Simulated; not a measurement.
**Question.** Monolayer LiF (flat honeycomb, P-6m2 in the vacuum cell, 2 atoms) is relaxed with r²SCAN+D4 in a plane-wave PAW code. What in-plane lattice constant results?

**Answer.** a = 3.086 Å.

Band gap: 7.71 eV (indirect). Valence-band maximum: at K. Conduction-band minimum: at Γ. Ionisation potential (Kohn–Sham): 8.36 eV. Electron affinity (Kohn–Sham): 0.65 eV. Electron effective mass, in the valley at Γ: 0.94 mₑ. Hole effective mass, in the valley at K: 7.9 mₑ. HSE06 gap on the r²SCAN+D4 cell: 8.65 eV. HSE06 ionisation potential: 9.46 eV.

The layer was typed in or built on a layer type; whether it exists free-standing was not checked. It is flat by the symmetry kept. Symmetry was held in the r²SCAN+D4 relaxation; its stability against distortions is not shown here.

Potentials: the later of the program's two PAW sets.
